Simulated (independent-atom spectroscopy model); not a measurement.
# X-ray reflectivity of TiO₂ / Al₂O₃

Calculated: specular X-ray reflectivity by Parratt recursion with Névot-Croce roughness and Henke factors; no beam divergence or background; θ is the grazing angle of incidence, not 2θ. Photon energy 17479.3 eV; layers from the top.

```
layer  density (g/cm³)  thickness (nm)  roughness of its top (nm)
 TiO₂             3.61            3.62                       0.55
Al₂O₃             3.95       substrate                       0.72
```

```
θ (°)  log₁₀ R
  0.1    -0.01
 0.15    -0.99
  0.2    -1.90
 0.25    -2.47
  0.3    -2.88
 0.35    -3.18
  0.4    -3.41
 0.45    -3.63
  0.5    -3.84
 0.55    -4.06
  0.6    -4.29
 0.65    -4.54
  0.7    -4.79
 0.75    -5.04
  0.8    -5.27
 0.85    -5.49
  0.9    -5.68
 0.95    -5.87
    1    -6.06
 1.05    -6.26
  1.1    -6.47
 1.15    -6.69
  1.2    -6.92
 1.25    -7.16
  1.3    -7.40
 1.35    -7.64
  1.4    -7.87
 1.45    -8.11
  1.5    -8.35
 1.55    -8.59
  1.6    -8.84
```

The reflectivity stays below one half from 0.15° on. Away from its ends the grid shows no minima deeper than 0.02 in log₁₀ R, and log₁₀ R is -8.8 at 1.6°.
